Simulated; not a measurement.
A run. Input:

Input:
```yaml
crystal:
  lattice:
    - [4.6684105431, 0.0, 0.0]
    - [-2.3342052715, 4.0429621256, 0.0]
    - [0.0, 0.0, 10.391418413]
  atoms:
    - { symbol: Hg, position: [0.6888014296, 0.6888014296, 0.0] }
    - { symbol: Hg, position: [0.3111985704, 0.0, 0.6666666667] }
    - { symbol: Hg, position: [0.0, 0.3111985704, 0.3333333333] }
    - { symbol: Te, position: [0.511936204, 0.511936204, 0.5] }
    - { symbol: Te, position: [0.488063796, 0.0, 0.1666666667] }
    - { symbol: Te, position: [0.0, 0.488063796, 0.8333333333] }
kpoints:
  mp_grid: { grid: [7, 7, 3] }
hamiltonian:
  xc: r2scan
  pseudopotentials: { kind: paw }
scf:
  occupations: { method: gaussian, width: 0.01 }
relax:
  f_tol: 0.01
  max_steps: 60
  cell: { stress_tol: 0.008 }
output: { eigenvalues: true }
```

Output (shortened):

```
Pseudopotential: Hg, paw, valence charge 20
Pseudopotential: Te, paw, valence charge 16
Functional definition: r2SCAN
Crystal: 6 atoms, lattice volume = 196.130 Å³
Basis set: ecut = 500 eV, 4987 PW (Γ), exchange–correlation on 144×144×320 points (64 copies of the dense FFT grid, shifted against one another)
Bands: 65, of which v1, the nominal top of the filled ones, is band 54 counted from 1 (53 counted from 0)
Symmetry: 6 space group operations
Space group: P3221 (ITA 154), of the structure as read, at distance tolerance 5.8e-5 Å
k-points: 20 of 147 (time reversal used)
SCF 1 converged in 7 iterations: F = -62468.932055 eV  dr2 = 1.36e-8
relax step   1: F+E_penalty+E_count = -62468.93205506 eV  Δ(F+E_penalty+E_count) = +0.000e0 eV  max|allowed force component| = 4.475e-3 eV/Å  Δτ_max = 0.0000 Å  P = +0.004 GPa  Ω = 196.130 Å³  (7 SCF iters, dr2 threshold 1.00e-7 eV, accepted)
Crystal: 6 atoms, lattice volume = 196.173 Å³
SCF 2 converged in 9 iterations: F = -62468.932092 eV  dr2 = 3.32e-10
relax step   2: F+E_penalty+E_count = -62468.93209241 eV  Δ(F+E_penalty+E_count) = -3.735e-5 eV  max|allowed force component| = 4.831e-3 eV/Å  Δτ_max = 0.0041 Å  P = +0.003 GPa  Ω = 196.173 Å³  energy of the carried Pulay correction = -9.252e-6 eV  (9 SCF …
Crystal: 6 atoms, lattice volume = 196.345 Å³
Basis set: ecut = 500 eV, 5011 PW (Γ), exchange–correlation on 144×144×320 points (64 copies of the dense FFT grid, shifted against one another)
SCF 3 converged in 11 iterations: F = -62468.932030 eV  dr2 = 3.49e-13
relax step   3: F+E_penalty+E_count = -62468.93203029 eV  Δ(F+E_penalty+E_count) = +6.212e-5 eV  max|allowed force component| = 1.245e-2 eV/Å  Δτ_max = 0.0078 Å  P = +0.072 GPa  Ω = 196.345 Å³  energy of the carried Pulay correction = -4.622e-5 eV  (11 SCF …
Crystal: 6 atoms, lattice volume = 196.419 Å³
SCF 4 converged in 10 iterations: F = -62468.932081 eV  dr2 = 2.04e-13
relax step   4: F+E_penalty+E_count = -62468.93208093 eV  Δ(F+E_penalty+E_count) = +1.148e-5 eV  max|allowed force component| = 1.114e-3 eV/Å  Δτ_max = 0.0038 Å  P = +0.003 GPa  Ω = 196.419 Å³  energy of the carried Pulay correction = -6.225e-5 eV  (10 SCF iters, accepted)
Crystal: 6 atoms, lattice volume = 196.585 Å³
Basis set: ecut = 500 eV, 5047 PW (Γ), exchange–correlation on 144×144×320 points (64 copies of the dense FFT grid, shifted against one another)
SCF 5 converged in 10 iterations: F = -62468.932053 eV  dr2 = 3.82e-13
relax step   5: F+E_penalty+E_count = -62468.93205348 eV  Δ(F+E_penalty+E_count) = +2.745e-5 eV  max|allowed force component| = 2.149e-4 eV/Å  Δτ_max = 0.0030 Å  P = +0.001 GPa  Ω = 196.585 Å³  energy of the carried Pulay correction = -9.784e-5 eV  (10 SCF iters, accepted)
Crystal: 6 atoms, lattice volume = 196.585 Å³
SCF 6 converged in 6 iterations: F = -62468.932151 eV  dr2 = 5.76e-13
relax step   6: F+E_penalty+E_count = -62468.93215074 eV  Δ(F+E_penalty+E_count) = -9.726e-5 eV  max|allowed force component| = 2.098e-4 eV/Å  Δτ_max = 0.0000 Å  P = +0.001 GPa  Ω = 196.585 Å³  stress off target by 3.89e-3 GPa  SCF on the basis re-selected at …
SCF converged after 6 iterations
Stability not checked: this state was not tested for a lower state beside it, because too few of the mixer's solves of this state at the end of the SCF gave a …
Free energy (F): -62468.932151 eV
Harris-Foulkes:  -62468.932151 eV  (|F-HF|=3.64e-11)
Internal energy: -62468.932151 eV  (E = F + TS)
E sigma→0 (E₀):  -62468.932151 eV
Fermi energy:    9.213714 eV
--- Per-component energies (eV) ---
  E_band       = -2368.473816
  E_kinetic    = 2349.872681
  E_local      = -13503.218188  (includes V_loc(G=0)·N_el)
  E_nonlocal   = -708.488041
  E_hartree    = 6585.761777
  E_xc         = -968.163790
  E_vxc        = -1201.911482  (∫ρ·V_xc dr)
  E_paw        = -43974.368937  (= ΣΔE_a)
  E_vpaw       = -2557.033694  (= ΣTr[D̂ρ^β])
  E_aug_tail   = 0.001070  (compensation charges beyond the density's cutoff)
  E_vtau       = 80.780321  (kinetic-family band-sum trace: ∫τ·v_τ [+ j·A + Jᵃ·Aᵃ] dr)
  E_ewald      = -12250.736507
  E_core_change = 0.407783  (= ΣΔE_core)
  E_smearing   =  0.000000  (= −TS)
  E_closure    = 0.000000  (closes the sum)
  Σ components = -62468.932151   (vs F -62468.932151, Δ=0.00e0)
--- Forces (eV/Å), atoms counted from 1 ---
  atom   1  Hg     0.00010489     0.00018168     0.00000000
  atom   2  Hg    -0.00020978     0.00000000     0.00000000
  atom   3  Hg     0.00010489    -0.00018168     0.00000000
  atom   4  Te     0.00003503     0.00006067     0.00000000
  atom   5  Te    -0.00007006     0.00000000     0.00000000
  atom   6  Te     0.00003503    -0.00006067     0.00000000
  max |Σ_I F_I| component: 2.01e-17 eV/Å
--- Stress (GPa, compression-positive) ---
       -0.000408       0.000000       0.000000
        0.000000      -0.000408       0.000000
        0.000000       0.000000       0.003891
  P = ⅓ Tr σ = 0.0010 GPa (0.010 kbar)
--- Band table (eV; the first three rows and the last of 20) ---
  k-point 0: bands = ["-108.3558", "-108.3558", "-108.3558", "-56.2851", "-56.2851", "-56.2849", "-56.1492", "-56.1492", "-56.1492", "-56.1405", "-56.1405", "-56.1404", "-28.6316", "-28.6316", "-28.6302", "-28.6227", "-28.6225", "-28.6225", "-28.5220", …
  k-point 1: bands = ["-108.3558", "-108.3558", "-108.3558", "-56.2851", "-56.2850", "-56.2850", "-56.1492", "-56.1492", "-56.1491", "-56.1405", "-56.1404", "-56.1404", "-28.6319", "-28.6310", "-28.6304", "-28.6226", "-28.6225", "-28.6225", "-28.5220", …
  k-point 2: bands = ["-108.3558", "-108.3558", "-108.3558", "-56.2851", "-56.2851", "-56.2849", "-56.1492", "-56.1492", "-56.1492", "-56.1405", "-56.1405", "-56.1404", "-28.6317", "-28.6316", "-28.6300", "-28.6227", "-28.6225", "-28.6224", "-28.5219", …
  k-point 19: bands = ["-108.3558", "-108.3558", "-108.3558", "-56.2851", "-56.2850", "-56.2850", "-56.1492", "-56.1492", "-56.1492", "-56.1405", "-56.1404", "-56.1404", "-28.6324", "-28.6308", "-28.6299", "-28.6227", "-28.6225", "-28.6222", "-28.5217", …
--- Relaxed structure (5 steps of the walk, 4 accepted, 1 SCFs on fresh bases) ---
  F+E_penalty+E_count = -62468.93215074 eV   max|allowed force component| = 2.098e-4 eV/Å   (the final SCF, on the basis selected at the relaxed cell)
  cell:  # Å, volume = 196.5851 Å³
    - [4.675092769016506, -2.8908816979300237e-11, 0.0]
    - [-2.337546384483217, 4.048749103031683, 0.0]
    - [0.0, 0.0, 10.385788456396684]
  atoms:
    - { symbol: Hg, position: [0.6911304722081597, 0.6911304722081597, 0.0] }
    - { symbol: Hg, position: [0.3088695277918402, 0.0, 0.6666666666666666] }
    - { symbol: Hg, position: [0.0, 0.30886952779184024, 0.33333333333333337] }
    - { symbol: Te, position: [0.5111110974547006, 0.5111110974547006, 0.5] }
    - { symbol: Te, position: [0.4888889025452995, -1.142011801973955e-19, 0.16666666666666666] }
    - { symbol: Te, position: [-5.551115123125783e-17, 0.4888889025452995, 0.8333333333333334] }
```

Cost: very roughly 4 core-minutes on shared cores.

Space group P3_221. The first step of the workflow began from a Materials Project structure, measured or hypothetical; the Crystallography Open Database copy checked does not list it. It is not the phase usual at ambient conditions (space group No. 216). The r²SCAN relaxation kept the symmetry of its start; its stability against distortions is not shown here. Scalar-relativistic: spin–orbit coupling is off unless named, which matters more the heavier the elements.

Potentials: the later of the program's two PAW sets.

The program is a plane-wave DFT code.
